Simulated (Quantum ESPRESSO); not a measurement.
pw.x input (Quantum ESPRESSO 7.5; LDA, PseudoDojo standard norm-conserving files, scalar-relativistic):

```
&CONTROL
  calculation = 'scf'
  pseudo_dir = './pseudo'
  outdir = './out'
  tprnfor = .true.
  tstress = .true.
/
&SYSTEM
  ibrav = 0
  nat = 10
  ntyp = 4
  ecutwfc = 88.0
  ecutrho = 352.0
  occupations = 'smearing'
  smearing = 'fd'
  degauss = 0.002
  nbnd = 22
/
&ELECTRONS
  conv_thr = 1e-09
/
ATOMIC_SPECIES
H 1.0080 H.upf
Na 22.9898 Na.upf
Al 26.9815 Al.upf
Cs 132.9055 Cs.upf
CELL_PARAMETERS angstrom
  0.000000000000   4.312960000000   4.312960000000
  4.312960000000   0.000000000000   4.312960000000
  4.312960000000   4.312960000000   0.000000000000
ATOMIC_POSITIONS crystal
H   0.208760000000   0.791240000000   0.791240000000
H   0.791240000000   0.208760000000   0.208760000000
H   0.791240000000   0.208760000000   0.791240000000
H   0.208760000000   0.791240000000   0.208760000000
H   0.791240000000   0.791240000000   0.208760000000
H   0.208760000000   0.208760000000   0.791240000000
Na   0.500000000000   0.500000000000   0.500000000000
Al   0.000000000000   0.000000000000   0.000000000000
Cs   0.250000000000   0.250000000000   0.250000000000
Cs   0.750000000000   0.750000000000   0.750000000000
K_POINTS automatic
6 6 6 0 0 0
```

End of the output:

```
     total energy              =    -196.81250002 Ry
     estimated scf accuracy    <       0.00000074 Ry
     total energy              =    -196.81250040 Ry
     estimated scf accuracy    <       0.00000005 Ry
     total energy              =    -196.81250044 Ry
     estimated scf accuracy    <          9.3E-09 Ry
[...]
     the Fermi energy is     4.3259 ev
!    total energy              =    -196.81250045 Ry
     estimated scf accuracy    <          3.5E-10 Ry
     smearing contrib. (-TS)   =      -0.00000000 Ry
     internal energy E=F+TS    =    -196.81250045 Ry
     The total energy is F=E-TS. E is the sum of the following terms:
     one-electron contribution =     -81.11856294 Ry
     hartree contribution      =      50.80676016 Ry
     xc contribution           =     -47.19048773 Ry
     ewald contribution        =    -119.31020993 Ry
     convergence has been achieved in   9 iterations
     Forces acting on atoms (cartesian axes, Ry/au):
     atom    1 type  1   force =    -0.00076353    0.00000000   -0.00000000
     atom    2 type  1   force =     0.00076353    0.00000000   -0.00000000
     atom    3 type  1   force =    -0.00000000   -0.00076353    0.00000000
     atom    4 type  1   force =     0.00000000    0.00076353    0.00000000
     atom    5 type  1   force =     0.00000000   -0.00000000   -0.00076353
     atom    6 type  1   force =     0.00000000   -0.00000000    0.00076353
     atom    7 type  2   force =    -0.00000000   -0.00000000    0.00000000
     atom    8 type  3   force =     0.00000000    0.00000000    0.00000000
     atom    9 type  4   force =     0.00000000    0.00000000    0.00000000
     atom   10 type  4   force =     0.00000000   -0.00000000   -0.00000000
     Total force =     0.001870     Total SCF correction =     0.000011
     Computing stress (Cartesian axis) and pressure
          total   stress  (Ry/bohr**3)                   (kbar)     P=      -24.73
  -0.00016811   0.00000000   0.00000000          -24.73        0.00        0.00
   0.00000000  -0.00016811   0.00000000            0.00      -24.73        0.00
   0.00000000   0.00000000  -0.00016811            0.00        0.00      -24.73
```
In a gapped system the printed Fermi energy is only some level inside the gap.

Geometry of the Materials Project entry, not relaxed at this level.
